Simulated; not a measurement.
SiBCN in space group P3m1 (No. 156; B on 1b, Si on 1c, C on 1b, N on 1c), PBEsol in a plane-wave PAW code, all energies at zero smearing, with the estimated change up to a 700 eV cutoff added, with one set of potentials and settings (totals compare only within such a set). Cell of 4 atoms (1 B, 1 Si, 1 C, 1 N): -1401.010 eV.

| element | reference phase | E (eV/atom) |
|---|---|---|
| B | R-3m, 12 atoms in the cell | -152.6704 |
| Si | Fd-3m, 2 atoms in the cell | -621.4938 |
| C | P6_3/mmc, 4 atoms in the cell | -246.6953 |
| N | Pa-3, 8 atoms in the cell | -378.4910 |

Formation energy per atom, worked out: (-1401.010 − 1×(-152.6704) − 1×(-621.4938) − 1×(-246.6953) − 1×(-378.4910))/4 = -0.415 eV/atom (-40 kJ per mol of atoms), at 0 K, without zero-point energy or fitted corrections.

The start of the workflow was typed in or built on a structure type; neither database checked (COD, Materials Project) lists it. Whether it is the stable phase at ambient conditions was not checked. The cell was relaxed with PBEsol under the symmetry of its start; phonons on a q-mesh show no instability. The volume moved by -19 % from the start of the relaxation. The references are the lowest solids computed at this level, not always the standard phases (solids in place of the gases).

Potentials: the earlier of the program's two PAW sets. The files were generated under PBE; for other functionals the program regenerates the frozen cores, and for LDA and PBEsol the local potential too.
